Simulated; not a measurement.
Unnamed-code input:

Unnamed-code input:
```yaml
crystal:
  lattice:
    - [10.1990438932, 0.0, 0.0]
    - [0.0, 15.0339455044, 0.0]
    - [0.0, 0.0, 3.4444809878]
  atoms:
    - { symbol: Si, position: [0.5922591728, 0.8398740557, 0.0] }
    - { symbol: Si, position: [0.4077408272, 0.1601259443, 0.0] }
    - { symbol: Si, position: [0.0922591728, 0.6601259443, 0.0] }
    - { symbol: Si, position: [0.9077408272, 0.3398740557, 0.0] }
    - { symbol: Si, position: [0.8092050719, 0.7325090582, 0.5] }
    - { symbol: Si, position: [0.1907949281, 0.2674909418, 0.5] }
    - { symbol: Si, position: [0.3092050719, 0.7674909418, 0.5] }
    - { symbol: Si, position: [0.6907949281, 0.2325090582, 0.5] }
    - { symbol: P, position: [0.6749849735, 0.7006564456, 0.0] }
    - { symbol: P, position: [0.3250150265, 0.2993435544, 0.0] }
    - { symbol: P, position: [0.1749849735, 0.7993435544, 0.0] }
    - { symbol: P, position: [0.8250150265, 0.2006564456, 0.0] }
    - { symbol: P, position: [0.7627254786, 0.9373207826, 0.0] }
    - { symbol: P, position: [0.2372745214, 0.0626792174, 0.0] }
    - { symbol: P, position: [0.2627254786, 0.5626792174, 0.0] }
    - { symbol: P, position: [0.7372745214, 0.4373207826, 0.0] }
    - { symbol: P, position: [0.8783459666, 0.880214423, 0.5] }
    - { symbol: P, position: [0.1216540334, 0.119785577, 0.5] }
    - { symbol: P, position: [0.3783459666, 0.619785577, 0.5] }
    - { symbol: P, position: [0.6216540334, 0.380214423, 0.5] }
    - { symbol: P, position: [0.9624299372, 0.6236847461, 0.5] }
    - { symbol: P, position: [0.0375700628, 0.3763152539, 0.5] }
    - { symbol: P, position: [0.4624299372, 0.8763152539, 0.5] }
    - { symbol: P, position: [0.5375700628, 0.1236847461, 0.5] }
kpoints:
  mp_grid: { grid: [3, 2, 8] }
hamiltonian:
  xc: r2scan
  pseudopotentials: { kind: paw }
scf:
  occupations: { method: gaussian, width: 0.01 }
relax:
  f_tol: 0.01
  max_steps: 60
  cell: { stress_tol: 0.008 }
output: { eigenvalues: true }
```

Output (shortened):

```
Relaxation: its limit of steps is 60 (relax.max_steps)
Pseudopotentials: kind: paw
Pseudopotential: Si, paw, valence charge 4
Pseudopotential: P, paw, valence charge 5
Functional definition: r2SCAN
Crystal: 24 atoms, lattice volume = 528.149 Å³
Basis set: ecut = 500 eV, 13439 PW (Γ), exchange–correlation on 300×480×108 points (64 copies of the dense FFT grid, shifted against one another)
Bands: 80, of which v1, the nominal top of the filled ones, is band 56 counted from 1 (55 counted from 0)
Symmetry: 8 space group operations
Space group: Pbam (ITA 55), of the structure as read, at distance tolerance 8.1e-5 Å
k-points: 20 of 48
PAW frozen core: Si, regenerated for the run's functional
PAW frozen core: P, regenerated for the run's functional
Initial wavefunctions: pseudopotential atomic-orbital guess
Eigensolver: davidson
Functional: x = r2scan, c = r2scan; τ floored in thin density (d = 2e-4 eV/Å³)
all-band conjugate gradients solve this SCF's bands
SCF 1 converged in 8 iterations: F = -17262.946801 eV  dr2 = 1.92e-8
relax step   1: F+E_penalty+E_count = -17262.94680061 eV  Δ(F+E_penalty+E_count) = +0.000e0 eV  max|allowed force component| = 5.302e-3 eV/Å  Δτ_max = 0.0000 Å  P = -0.022 GPa  Ω = 528.149 Å³  (8 SCF iters, dr2 threshold 1.00e-7 eV, accepted)
density extrapolation: transplant  |δρ|_rms = 3.956e-2 e/Å³  SAD shift = 5.850e-4 e/Å³
Crystal: 24 atoms, lattice volume = 527.971 Å³
Initial density: handed on by an earlier stage of this run
Initial wavefunctions: those handed on with the density
SCF 2 converged in 5 iterations: F = -17262.946857 eV  dr2 = 5.99e-9
relax step   2: F+E_penalty+E_count = -17262.94685718 eV  Δ(F+E_penalty+E_count) = -5.657e-5 eV  max|allowed force component| = 6.695e-3 eV/Å  Δτ_max = 0.0029 Å  P = +0.002 GPa  Ω = 527.971 Å³  energy of the carried Pulay correction = +1.294e-5 eV  (5 SCF …
density extrapolation: transplant  |δρ|_rms = 3.957e-2 e/Å³  SAD shift = 3.240e-4 e/Å³
Crystal: 24 atoms, lattice volume = 528.009 Å³
SCF 3 converged in 5 iterations: F = -17262.946902 eV  dr2 = 1.23e-9
relax step   3: F+E_penalty+E_count = -17262.94690173 eV  Δ(F+E_penalty+E_count) = -4.455e-5 eV  max|allowed force component| = 2.834e-3 eV/Å  Δτ_max = 0.0013 Å  P = -0.002 GPa  Ω = 528.009 Å³  energy of the carried Pulay correction = +1.016e-5 eV  (5 SCF …
density extrapolation: transplant  |δρ|_rms = 3.957e-2 e/Å³  SAD shift = 7.907e-4 e/Å³
Crystal: 24 atoms, lattice volume = 527.938 Å³
SCF 4 converged in 7 iterations: F = -17262.946937 eV  dr2 = 1.16e-10
relax step   4: F+E_penalty+E_count = -17262.94693732 eV  Δ(F+E_penalty+E_count) = -3.559e-5 eV  max|allowed force component| = 2.468e-3 eV/Å  Δτ_max = 0.0031 Å  P = -0.006 GPa  Ω = 527.938 Å³  energy of the carried Pulay correction = +1.530e-5 eV  (7 SCF …
density extrapolation: transplant  |δρ|_rms = 3.957e-2 e/Å³  SAD shift = 9.320e-4 e/Å³
Crystal: 24 atoms, lattice volume = 527.808 Å³
SCF 5 converged in 7 iterations: F = -17262.946963 eV  dr2 = 1.43e-10
relax step   5: F+E_penalty+E_count = -17262.94696263 eV  Δ(F+E_penalty+E_count) = -2.531e-5 eV  max|allowed force component| = 2.351e-3 eV/Å  Δτ_max = 0.0041 Å  P = -0.002 GPa  Ω = 527.808 Å³  energy of the carried Pulay correction = +2.521e-5 eV  (7 SCF …
Crystal: 24 atoms, lattice volume = 527.808 Å³
Initial wavefunctions: pseudopotential atomic-orbital guess (no wavefunctions were taken with the density)
SCF 6 converged in 5 iterations: F = -17262.946935 eV  dr2 = 4.15e-12
relax step   6: F+E_penalty+E_count = -17262.94693500 eV  Δ(F+E_penalty+E_count) = +2.763e-5 eV  max|allowed force component| = 2.350e-3 eV/Å  Δτ_max = 0.0000 Å  P = -0.002 GPa  Ω = 527.808 Å³  stress off target by 2.84e-3 GPa  SCF on the basis re-selected at …
SCF converged after 5 iterations
Stability not checked: this state was not tested for a lower state beside it, because too few of the mixer's solves of this state at the end of the SCF gave a …
Free energy (F): -17262.946935 eV
Harris-Foulkes:  -17262.946935 eV  (|F-HF|=3.64e-12)
Internal energy: -17262.946935 eV  (E = F + TS)
E sigma→0 (E₀):  -17262.946935 eV
Fermi energy:    5.517478 eV
--- Per-component energies (eV) ---
  E_band       = -101.554242
  E_kinetic    = 1445.976085
  E_local      = -2133.838852  (includes V_loc(G=0)·N_el)
  E_nonlocal   = 731.870581
  E_hartree    = 687.953213
  E_xc         = -1345.557296
  E_vxc        = -1440.988867  (∫ρ·V_xc dr)
  E_paw        = -13368.226925  (= ΣΔE_a)
  E_vpaw       = -145.291531  (= ΣTr[D̂ρ^β])
  E_aug_tail   = 0.000045  (compensation charges beyond the density's cutoff)
  E_vtau       = 64.811842  (kinetic-family band-sum trace: ∫τ·v_τ [+ j·A + Jᵃ·Aᵃ] dr)
  E_ewald      = -3279.058847
  E_core_change = -2.064939  (= ΣΔE_core)
  E_smearing   =  0.000000  (= −TS)
  E_closure    =  0.000000  (closes the sum)
  Σ components = -17262.946935   (vs F -17262.946935, Δ=0.00e0)
--- Forces (eV/Å), atoms counted from 1 ---
  atom   1  Si     0.00032758     0.00010350     0.00000000
  atom   2  Si    -0.00032758    -0.00010350     0.00000000
  atom   3  Si     0.00032758    -0.00010350     0.00000000
  atom   4  Si    -0.00032758     0.00010350     0.00000000
  atom   5  Si     0.00169863     0.00008412     0.00000000
  atom   6  Si    -0.00169863    -0.00008412     0.00000000
  atom   7  Si     0.00169863    -0.00008412     0.00000000
  atom   8  Si    -0.00169863     0.00008412     0.00000000
  atom   9  P     -0.00014706     0.00024708     0.00000000
  atom  10  P      0.00014706    -0.00024708     0.00000000
  atom  11  P     -0.00014706    -0.00024708     0.00000000
  atom  12  P      0.00014706     0.00024708     0.00000000
  atom  13  P     -0.00186522     0.00080774     0.00000000
  atom  14  P      0.00186522    -0.00080774     0.00000000
  atom  15  P     -0.00186522    -0.00080774     0.00000000
  atom  16  P      0.00186522     0.00080774     0.00000000
  atom  17  P      0.00038953    -0.00235017     0.00000000
  atom  18  P     -0.00038953     0.00235017     0.00000000
  atom  19  P      0.00038953     0.00235017     0.00000000
  atom  20  P     -0.00038953    -0.00235017     0.00000000
  atom  21  P      0.00022706    -0.00100115     0.00000000
  atom  22  P     -0.00022706     0.00100115     0.00000000
  atom  23  P      0.00022706     0.00100115     0.00000000
  atom  24  P     -0.00022706    -0.00100115     0.00000000
  max |Σ_I F_I| component: 0.0 eV/Å
--- Stress (GPa, compression-positive) ---
       -0.000135       0.000000       0.000000
        0.000000      -0.001782       0.000000
        0.000000       0.000000      -0.002838
  P = ⅓ Tr σ = -0.0016 GPa (-0.016 kbar)
  The stress holds the Pulay correction. Without it, at fixed plane waves, as pw.x and ABINIT print it: P = -0.0138 GPa
  The stress includes an estimate of the error left by incomplete SCF convergence (largest component 0.0000 GPa).
--- Band table (eV; the first three rows and the last of 20) ---
  k-point 0: bands = ["-9.6162", "-9.5556", "-9.2487", "-9.2338", "-8.0519", "-8.0169", "-8.0137", "-7.9295", "-7.5982", "-7.5526", "-6.6207", "-6.5202", "-4.0581", "-3.9824", "-3.4006", "-3.2298", "-2.1953", "-2.0966", "-2.0368", "-1.8971", "-1.0922", …
  k-point 1: bands = ["-9.4360", "-9.3756", "-9.0689", "-9.0545", "-7.8774", "-7.8518", "-7.8395", "-7.7645", "-7.4326", "-7.3871", "-6.4648", "-6.3657", "-4.0941", "-4.0331", "-3.4507", "-3.3103", "-2.1289", "-2.0202", "-1.9638", "-1.8722", "-1.0237", …
  k-point 2: bands = ["-8.9015", "-8.8421", "-8.5365", "-8.5243", "-7.3779", "-7.3648", "-7.3285", "-7.2910", "-6.9588", "-6.9135", "-6.0425", "-5.9507", "-4.4389", "-4.4277", "-3.8768", "-3.8281", "-2.1704", "-2.0765", "-2.0155", "-1.9727", "-1.0725", …
  k-point 19: bands = ["-6.9189", "-6.9189", "-6.8451", "-6.8451", "-6.7260", "-6.7260", "-6.5581", "-6.5581", "-5.8978", "-5.8978", "-5.7362", "-5.7362", "-5.6339", "-5.6339", "-5.6212", "-5.6212", "-3.0914", "-3.0914", "-3.0184", "-3.0184", "-2.8211", …
  band table: 80 of 80 bands, residual norms ≤ 1.0e-3 eV
--- Relaxed structure (5 steps of the walk, 5 accepted, 1 SCFs on fresh bases) ---
  F+E_penalty+E_count = -17262.94693500 eV   max|allowed force component| = 2.350e-3 eV/Å   (the final SCF, on the basis selected at the relaxed cell)
to start a new deck from the relaxed geometry:
  cell:  # Å, volume = 527.8079 Å³
    - [10.190341528852125, 0.0, 0.0]
    - [0.0, 15.04216200224021, 0.0]
    - [0.0, 0.0, 3.4433162243758537]
  atoms:
    - { symbol: Si, position: [0.5929304110737155, 0.8401498711260225, 0.0] }
    - { symbol: Si, position: [0.40706958892628453, 0.15985012887397762, 0.0] }
    - { symbol: Si, position: [0.09293041107371547, 0.6598501288739778, 0.0] }
    - { symbol: Si, position: [0.9070695889262844, 0.3401498711260225, 0.0] }
    - { symbol: Si, position: [0.8100060557540474, 0.7327306211289746, 0.5000000000000001] }
    - { symbol: Si, position: [0.18999394424595273, 0.26726937887102536, 0.5000000000000001] }
    - { symbol: Si, position: [0.3100060557540473, 0.7672693788710255, 0.5000000000000001] }
    - { symbol: Si, position: [0.6899939442459527, 0.2327306211289747, 0.5000000000000001] }
    - { symbol: P, position: [0.6755955960394879, 0.7010215085094685, 0.0] }
    - { symbol: P, position: [0.3244044039605121, 0.2989784914905315, 0.0] }
    - { symbol: P, position: [0.17559559603948788, 0.7989784914905317, 0.0] }
    - { symbol: P, position: [0.8244044039605118, 0.20102150850946857, 0.0] }
    - { symbol: P, position: [0.763669068113024, 0.9374558930550152, 0.0] }
    - { symbol: P, position: [0.23633093188697593, 0.06254410694498501, 0.0] }
    - { symbol: P, position: [0.2636690681130241, 0.5625441069449851, 0.0] }
    - { symbol: P, position: [0.736330931886976, 0.4374558930550151, 0.0] }
    - { symbol: P, position: [0.8793885197040968, 0.8803698893440848, 0.5000000000000001] }
    - { symbol: P, position: [0.12061148029590343, 0.11963011065591526, 0.5000000000000001] }
    - { symbol: P, position: [0.37938851970409654, 0.6196301106559153, 0.5000000000000001] }
    - { symbol: P, position: [0.6206114802959034, 0.38036988934408483, 0.5000000000000001] }
    - { symbol: P, position: [0.962818803552476, 0.6236164946041168, 0.5000000000000001] }
    - { symbol: P, position: [0.03718119644752422, 0.37638350539588344, 0.5000000000000001] }
    - { symbol: P, position: [0.46281880355247573, 0.8763835053958835, 0.5000000000000001] }
    - { symbol: P, position: [0.5371811964475243, 0.1236164946041167, 0.5000000000000001] }
```

Cost: about 10 core-minutes (a rough figure) on shared cores.

The first step of the workflow began from a Materials Project structure, measured or hypothetical; the Crystallography Open Database copy checked does not list it. COD files the formula under space group No. 205. Its standing as an ambient phase is unchecked. The r²SCAN relaxation kept the symmetry of its start; whether a distortion lowers the energy is not shown. A crystal of weakly bound layers computed without a dispersion correction: the cell and the soft elastic constants depend strongly on that.

Potentials: the later of the program's two PAW sets.

The unnamed code is a plane-wave DFT program.
